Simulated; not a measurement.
## KMnAg3C6N6: a ladder of calculations

Cell of run 1: a refined structure from the COD.

Space group P312 (No. 149); a = 6.8904, c = 8.1649 Å, γ = 120.00°.

```
site  Wyckoff  site symmetry       x       y       z
   K       1c            3.2  0.3333  0.6667  0.0000
  Mn       1a            3.2  0.0000  0.0000  0.0000
  Ag       3k            ..2  0.5047  0.0094  0.5000
   C       6l              1  0.3466  0.0044  0.2847
   N       6l              1  0.2571  0.9980  0.1658
```

One atom of each set is listed.

Relaxed positions (PBE, cell held):

K (0.3333, 0.6667, 0.0000)
Mn (0.0000, 0.0000, 0.0000)
Ag (0.5075, 0.0150, 0.5000)
C (0.3483, 0.0065, 0.2863)
N (0.2542, 0.9969, 0.1647)

All runs are DFT with the program (plane waves and PAW, scalar-relativistic unless spin–orbit coupling is named, Γ-centred meshes, Fermi–Dirac smearing where given) in this cell. Start moments of run 1 as typed (μB): 4 on each Mn, none on the rest.

Run 1: PBE, with a start moment, atoms as given; 420 eV, 5×5×4 k-points, smearing 0.05 eV.
Run 2: PBE, with a start moment, atoms relaxed; 420 eV, 5×5×4 k-points, smearing 0.05 eV.
Run 3: r2SCAN, with a start moment, at the relaxed atoms; 500 eV, 5×5×4 k-points, smearing 0.05 eV.

```csv
run,Ag V_zz (η),C V_zz (η),N V_zz (η),absolute moment (μB)
1,-28.2 (0.04),-5.85 (0.05),-6.94 (0.05),5.0
2,-28.6 (0.03),-5.71 (0.05),-6.42 (0.05),5.0
3,?,?,?,?
```

V_zz in 10²¹ V/m²; 3 of the 5 sets of like atoms are followed.

(1) Estimate the row of run 3.

Answers

(1) Ag: -32.9 (0.04); C: -6.15 (0.04); N: -6.84 (0.04); absolute moment (μB): 5.1. It lies nearest to run 2, from whose tensors on these sites it differs by 4.29 at most (largest principal value of the difference, on Ag). Taken one at a time, the functional (r2SCAN with its higher cutoff) moves the tensors on these sites by up to 4.29 (largest principal value of the change, on Ag), the positions of the atoms (as given or relaxed) by 0.56 (N).

Without spin–orbit coupling (the program notes it for Ag) the gradients can shift by some per cent, and by up to a factor of two, as the program warns. The database entry as given showed forces above 3 eV/Å or a pressure above 30 GPa, though relaxing it moves no atom far. The magnetic order is the one that the run reached from its start moments, not necessarily the measured one. For runs 1, 2, 3: All moments are parallel here, as the start or the cell imposes; many such compounds order antiparallel, where fields and spin densities carried over to other atoms largely cancel. In run 3 the program didn't check the stability of the electronic state in full, so a lower one may lie near. In runs 1, 3 the atoms aren't at the calculated equilibrium (largest force 3.7, 0.90 eV/Å).

Run times: 3 timed runs behind this (inputs of 17 atoms) took 2.2 to 5.6 min of wall time each, on 2 threads of Intel Xeon at 2.5 GHz (Skylake/Cascade Lake). Launch command: `dft run input.yaml --threads 2 --pin off --max-ram 5120MiB --backend cpu --events-out ev --progress --plain --runs-dir out`. The hosts were shared, and the program was a development build.
